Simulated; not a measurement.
Rb2NaPdF6:
```xyz
10
Lattice="-2.9779 2.9779 4.4038 2.9779 -2.9779 4.4038 2.9779 2.9779 -4.4038" Properties=species:S:1:pos:R:3 pbc="T T T"
Rb     0.0000     2.9779     2.2019
Rb     2.9779     0.0000     2.2019
Na     0.0000     0.0000     4.4038
Pd     0.0000     0.0000     0.0000
F      1.3884     1.3884     0.0000
F      1.5895     1.5895     4.4038
F      1.5895    -1.5895     4.4038
F     -1.5895     1.5895     4.4038
F      0.0000     0.0000     2.1780
F      0.0000     0.0000     6.6296
```
The run started spin-polarised and ended ferromagnetic.

Relaxed with r²SCAN. Special points in fractions of this cell's reciprocal vectors: Γ (0.000, 0.000, 0.000); X (0.000, 0.000, 0.500); P (0.250, 0.250, 0.250); N (0.000, 0.500, 0.000); M (0.500, 0.500, -0.500); S (0.364, 0.636, -0.364); S0 (-0.364, 0.364, 0.364); R (-0.229, 0.229, 0.500); G (0.500, 0.500, -0.229).

**Question.** List the band energies nearest the valence-band maximum at these points for the unnamed program at the r²SCAN level (PAW).

**Answer.** In eV from the valence-band maximum; about four levels below and three above (degenerate sets whole), none deeper than 8.9 eV; points with the same levels are listed once.

```
k                            below                above
---  -----------------------------  -------------------
Γ ↑         -1.69 -1.55 -1.55 0.00       1.21 5.20 7.78
X ↑        -1.66 -1.50 -1.38 -0.14       0.94 7.65 8.13
P ↑        -1.50 -1.50 -1.50 -0.05  0.92 8.17 8.34 8.34
N ↑        -1.64 -1.51 -1.46 -0.07       1.13 7.23 7.61
M ↑        -1.80 -1.37 -1.37 -0.38       1.22 7.59 8.05
S ↑        -1.71 -1.43 -1.40 -0.27       1.17 7.96 8.06
R ↑        -1.62 -1.53 -1.38 -0.22       1.09 8.14 8.23
Γ ↓  -2.40 -2.40 -1.38 -1.37 -1.37       1.74 1.75 5.25
X ↓        -2.48 -1.47 -1.20 -1.20       1.36 1.75 7.67
P ↓  -2.62 -2.62 -1.32 -1.32 -1.20       1.47 1.69 8.30
N ↓        -2.52 -1.36 -1.29 -1.28       1.67 1.67 7.32
M ↓  -2.56 -2.56 -1.48 -1.19 -1.19       1.40 1.76 7.62
S ↓        -2.56 -1.39 -1.25 -1.22       1.49 1.71 8.07
R ↓        -2.55 -1.34 -1.31 -1.19       1.47 1.70 8.24
```

Space group I4/mmm. The workflow started from a Materials Project entry (that database holds measured and hypothetical structures alike); the Crystallography Open Database copy checked does not list it. Whether it is the stable phase at ambient conditions was not checked. Symmetry was held in the r²SCAN relaxation; whether a distortion lowers the energy is not shown. Magnetic state: ferromagnetic, chosen from 4 collinear starts compared on coarse meshes (ties went to the first, and starts can fall back to one state), not a proven ground state. Other orbital occupations within this spin state were not tried. No Hubbard U is applied. Spin–orbit coupling is left out wherever it is not named.

Potentials: the later of the program's two PAW sets.
